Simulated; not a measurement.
Given:

Starting cell, SnTe (rock salt):

```
CELL_PARAMETERS angstrom
      0.00000     3.18559     3.18559
      3.18559     0.00000     3.18559
      3.18559     3.18559     0.00000
ATOMIC_POSITIONS crystal
  Te 0.00000 0.00000 0.00000
  Sn 0.50000 0.50000 0.50000
```

In each cell atom 2 (Sn, nearest neighbour Te at 3.186 Å; its periodic images, 4.5 Å or more away, move with it) moves by s·(0.577, 0.577, 0.577) (along Cartesian [111]), the rest being held.

Computed with r2SCAN (plane waves to 500 eV, PAW, scalar-relativistic). k mesh 10×10×10 (Γ-centred), Fermi-Dirac smearing 0.05 eV. E stands for the smeared free energy. SnTe was relaxed with its symmetry unable to fall. Spin-orbit coupling is left out, though Te is heavy. The PAW data are the program's earlier set. ΔE is measured from the undisplaced structure.

The scan covers s from -0.960 to 0.960 Å in 11 points.

Task: Is the energy the same for equal positive and negative displacements?

Result: Even: the same for both signs. With its periodic images moving along, the atom's site symmetry in this cell is m-3m.

Task: What is the energy change at s = 0.960 Å?

Result: 887.6 meV/cell.

Task: What force acts on the atom along the line at s = -0.960 Å?

Result: 2.37 eV/Å.

(For displaced atoms, the force is minus the slope of the energy, and its curvature is a force constant, which sets phonon frequencies.)
